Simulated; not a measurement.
GaAs (zinc blende, F-43m) under volume change, PBEsol in a plane-wave PAW code, scaled uniformly.

| V (Å³/atom) | E − E(relaxed) (meV/atom) | P (GPa) | gap on the k-mesh (eV) |
|---|---|---|---|
| 20.613 | 47.4 | 8.13 | 1.14 |
| 21.293 | 19.8 | 4.95 | 0.89 |
| 21.972 | 4.7 | 2.27 | 0.65 |
| 22.652 | 0.0 | 0.00 | 0.42 |
| 23.331 | [?] | [?] | [?] |
| 24.011 | 15.8 | -3.47 | 0.00 |
| 24.690 | [?] | [?] | [?] |

### Question
Some entries are withheld; supply them.

### Answer

- 23.331, E − E(relaxed) (meV/atom): 4.2
- 23.331, P (GPa): -1.92
- 23.331, gap on the k-mesh (eV): 0.20
- 24.690, E − E(relaxed) (meV/atom): 33.5
- 24.690, P (GPa): -4.83
- 24.690, gap on the k-mesh (eV): 0.00

### Question
What does a third-order Birch–Murnaghan fit give for V₀, B₀ and B′?

### Answer
V₀ = 22.65 Å³/atom, B₀ = 68.8 GPa, B′ = 4.8.

The cell was relaxed with PBEsol under the symmetry of its start. Spin–orbit coupling is left out wherever it is not named.

Potentials: the later of the program's two PAW sets.
